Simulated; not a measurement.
Cr₂CF₂ as a free-standing sheet: computed properties

Cr2CF2:
```
CELL_PARAMETERS angstrom
      3.03911     0.00000     0.00000
     -1.51956     2.63195     0.00000
      0.00000     0.00000    35.00000
ATOMIC_POSITIONS crystal
  F  0.33333 0.66667 0.43682
  Cr 0.66667 0.33333 0.47124
  C  0.00000 0.00000 0.50000
  Cr 0.33333 0.66667 0.52876
  F  0.66667 0.33333 0.56318
```
The run is spin-polarised; directions of the spins, atom by atom: 0 ↓ 0 ↑ 0.
Free-standing layer in the xy plane with vacuum along z and no interaction between images.

Method: plane-wave PAW PBE. Lattice and atoms are relaxed at this level; other levels are named.

### Structure

```json
{
 "In-plane lattice": "a = 3.039 Å",
 "distance_between_the_outermost_nuclei": "4.42 Å"
}
```

### Electronic structure

```json
{
  "band_gap": "1.17 eV (indirect)",
  "valence_band_maximum": "at M",
  "conduction_band_minimum": "on the Γ–M line, 8 % of the way from Γ",
  "Ionisation potential (Kohn–Sham)": "6.24 eV",
  "Electron affinity (Kohn–Sham)": "5.07 eV",
  "Hole effective mass, in the valley at M": "5.2 along x, 7.5 along y (mₑ)"
}
```

### Magnetism

```json
{
  "magnetic_order": "antiferromagnetic",
  "net_moment": "0.00 μB per atom"
}
```

Space group P-3m1 (M2XT2 MXene (fcc sites)-type). The layer was typed in or built on a layer type; whether it exists free-standing was not checked. The PBE relaxation kept the symmetry of its start, as lowered by the spin order; whether a distortion lowers the energy is not shown. Magnetic state: antiferromagnetic, chosen from 4 collinear starts compared on coarse meshes (ties went to the first, and starts can fall back to one state), not a proven ground state. No Hubbard U is applied. Point labels and valley counts follow the cell and symmetry of the run, lower than the named group.

Potentials: the later of the program's two PAW sets.
